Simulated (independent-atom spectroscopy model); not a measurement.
X-ray reflectivity of GaAs / In₂O₃ / WSe₂ / Ag / SrTiO₃

Simulated: specular X-ray reflectivity by Parratt recursion with Névot-Croce roughness and Henke factors; no beam divergence or background; θ is the grazing angle of incidence, not 2θ. Photon energy 17479.3 eV; layers from the top.

```tsv
layer	density (g/cm³)	thickness (nm)	roughness of its top (nm)
GaAs	4.55	33.4	0.93
In₂O₃	6.45	20.6	0.88
WSe₂	9.21	1.95	0.63
Ag	10.49	26.8	0.65
SrTiO₃	5.12	substrate	0.97
```

| θ (°) | log₁₀ R |
| --- | --- |
| 0.06 | -0.03 |
| 0.07 | -0.03 |
| 0.08 | -0.04 |
| 0.09 | -0.05 |
| 0.1 | -0.06 |
| 0.11 | -0.07 |
| 0.12 | -0.10 |
| 0.13 | -0.17 |
| 0.14 | -0.73 |
| 0.15 | -0.38 |
| 0.16 | -1.05 |
| 0.17 | -0.53 |
| 0.18 | -0.82 |
| 0.19 | -0.51 |
| 0.2 | -0.86 |
| 0.21 | -1.62 |
| 0.22 | -2.00 |
| 0.23 | -1.17 |
| 0.24 | -1.97 |
| 0.25 | -2.56 |
| 0.26 | -1.88 |
| 0.27 | -1.71 |
| 0.28 | -3.05 |
| 0.29 | -2.27 |
| 0.3 | -2.93 |
| 0.31 | -2.72 |
| 0.32 | -2.49 |
| 0.33 | -2.19 |
| 0.34 | -3.81 |
| 0.35 | -2.95 |
| 0.36 | -3.90 |
| 0.37 | -2.75 |
| 0.38 | -4.73 |
| 0.39 | -2.82 |
| 0.4 | -3.21 |
| 0.41 | -3.77 |
| 0.42 | -3.90 |
| 0.43 | -3.40 |
| 0.44 | -3.14 |
| 0.45 | -4.87 |
| 0.46 | -3.55 |
| 0.47 | -4.80 |
| 0.48 | -3.75 |
| 0.49 | -4.33 |
| 0.5 | -3.88 |
| 0.51 | -3.68 |
| 0.52 | -5.22 |
| 0.53 | -4.37 |
| 0.54 | -5.21 |
| 0.55 | -3.88 |

The reflectivity stays below one half from 0.14° on. Away from its ends the grid shows 16 minima deeper than 0.02 in log₁₀ R, and log₁₀ R is -3.9 at 0.55°. Above the critical angle this step would barely resolve the fastest fringes.
